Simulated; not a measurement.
LaNiO$_{3}$ in space group R-3c (No. 167; La on 6a, Ni on 6b, O on 18e) under volume change, PBEsol in a plane-wave PAW code, shape and atoms relaxed at each volume.

```csv
V (Å³/atom),E − E(relaxed) (meV/atom),P (GPa)
9.948,…,…
10.276,26.2,13.57
10.604,6.2,6.22
10.932,0.0,-0.01
11.260,5.6,-5.24
11.588,21.1,-9.78
11.916,…,…
```

Task: Some entries are withheld; supply them.

Result: 
- 9.948, E − E(relaxed) (meV/atom): 62.4
- 9.948, P (GPa): 22.12
- 11.916, E − E(relaxed) (meV/atom): 45.0
- 11.916, P (GPa): -13.55

Task: What does a third-order Birch–Murnaghan fit give for V₀, B₀ and B′?

Result: V₀ = 10.93 Å³/atom, B₀ = 190 GPa, B′ = 4.4.

The first step of the workflow began from a Materials Project structure, measured or hypothetical; the Crystallography Open Database files this formula in space group No. 167, but the cells were not matched. Whether it is the stable phase at ambient conditions was not checked. The PBEsol relaxation kept the symmetry of its start; its stability against distortions is not shown here. The workflow began spin-polarised and lost its moments. No Hubbard U is applied. Spin–orbit coupling is left out wherever it is not named.

Potentials: the earlier of the program's two PAW sets. The files were generated under PBE; for other functionals the program regenerates the frozen cores, and for LDA and PBEsol the local potential too.
